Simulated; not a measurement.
BeSnN2 (R-3m), relaxed and computed with several functionals (plane waves, PAW).

```csv
functional,a (Å),c (Å),V (Å³/atom),gap (eV),ΔH_f (eV/atom),B₀ by P(V) fit (GPa),electron conductivity mass (mₑ)
r²SCAN,3.293,15.721,12.31,1.81,-0.24,159,0.21
PBEsol,?,?,?,?,?,?,?
PBE,3.330,15.829,12.67,1.23,-0.08,140,0.20
```

Problem. Fill in the missing entries.

Solution. 
- PBEsol, a (Å): 3.291
- PBEsol, c (Å): 15.764
- PBEsol, V (Å³/atom): 12.32
- PBEsol, gap (eV): 1.32
- PBEsol, ΔH_f (eV/atom): -0.18
- PBEsol, B₀ by P(V) fit (GPa): 152
- PBEsol, electron conductivity mass (mₑ): 0.20

Typed or built starts, not in the databases checked: BeSnN2, R-3m (Sn on 3b, Be on 3a, N on 6c). All cells were relaxed under the symmetry of their starts (and spin orders); stability against distortions was not tested throughout. Spin–orbit coupling is left out wherever it is not named.

Potentials: the earlier of the program's two PAW sets. The files were generated under PBE; for other functionals the program regenerates the frozen cores, and for LDA and PBEsol the local potential too.

The program is a plane-wave DFT code.

Formation energies count from the lowest solids of the elements computed at the same level, not from gases.
